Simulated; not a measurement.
Consider the following.

CaO:
```yaml
crystal:
  lattice:
    - [0.00000, 2.39770, 2.39770]
    - [2.39770, 0.00000, 2.39770]
    - [2.39770, 2.39770, 0.00000]
  atoms:
    - { symbol: Ca, position: [0.00000, 0.00000, 0.00000] }
    - { symbol: O, position: [0.50000, 0.50000, 0.50000] }
```

This is the r²SCAN-relaxed structure.

Question: All from r²SCAN (plane waves, PAW), unless another level is named. Predict the static dielectric constant ε0 (ions relaxed, cell fixed).

Answer: 14.0.

Question: And the Born charges (a third of the trace)?

Answer: Ca +2.33, O -2.33 e.

Question: And the Bader charges?

Answer: Ca +1.52, O -1.52 e.

Question: Predict the electronic dielectric constant ε∞ (DFPT).

Answer: 3.52.

Space group Fm-3m (rock salt). Symmetry was held in the r²SCAN relaxation; phonons on a q-mesh show no instability.

Potentials: the earlier of the program's two PAW sets. The files were generated under PBE; for other functionals the program regenerates the frozen cores, and for LDA and PBEsol the local potential too.
